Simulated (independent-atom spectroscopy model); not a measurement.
Simulated ion backscattering from a thin film (Rutherford cross sections with L'Ecuyer screening, mean atomic weights, no energy loss or resonances); ideal resolution, and atoms about as light as the ion give no peak. Conditions: 2 MeV ⁴He ions, scattering angle 120°.

Q: Which composition gives this spectrum?

```
energy (keV)  relative intensity
        1277                 2.3
        1629                21.8
        1840               100.0
```

In this model the signal per atom, relative to the largest, is 0.0463 for the peak at 1277, 0.218 for the peak at 1629, 1.00 for the peak at 1840.

A. Nd₂AlNi₂
B. NdAl₄Ni
C. NdAl₂Ni
D. Nd₃AlNi₈

A: A. Assignments: 1277 Al, 1629 Ni, 1840 Nd. Intensity over signal per atom gives Al 2.3/0.0463 ≈ 50, Ni 21.8/0.218 ≈ 100, Nd 100.0/1.00 ≈ 100, in the ratio 1 : 2 : 2.
